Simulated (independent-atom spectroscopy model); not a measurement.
Model calculation of the angle-resolved photoelectron peak ratio of a uniform film on a substrate, with effective attenuation lengths from TPP-2M inelastic mean free paths (nominal band gaps) corrected for elastic scattering by the single-scattering albedo, Dirac-Hartree-Slater cross sections, magic-angle geometry in the dipole approximation. Angles are from the surface normal. Film AlN (3.25 g/cm³) on InP (4.81 g/cm³), photon energy 1253.6 eV, peaks N 1s (film) and In 3d5/2 (substrate).

Attenuation lengths: 1.83 nm for the film peak in the film, 1.76 nm for the substrate peak in the film and 1.61 nm in the substrate.

Q: The model is R = R∞·[1 − exp(−d/(L_f cos θ))]/exp(−d/(L_s cos θ)), with L_f and L_s the lengths of the film and substrate peaks in the film, and R∞ = 0.3760 the ratio of the two bulk signals. How thick is the film?

```csv
emission angle (°),film/substrate ratio
0,0.210
10,0.214
20,0.227
30,0.252
40,0.296
45,0.330
50,0.376
55,0.443
```

A: d = 0.80 nm. At normal emission 1 − exp(−d/L_f) = 0.354 and exp(−d/L_s) = 0.634, which gives R ≈ 0.210.
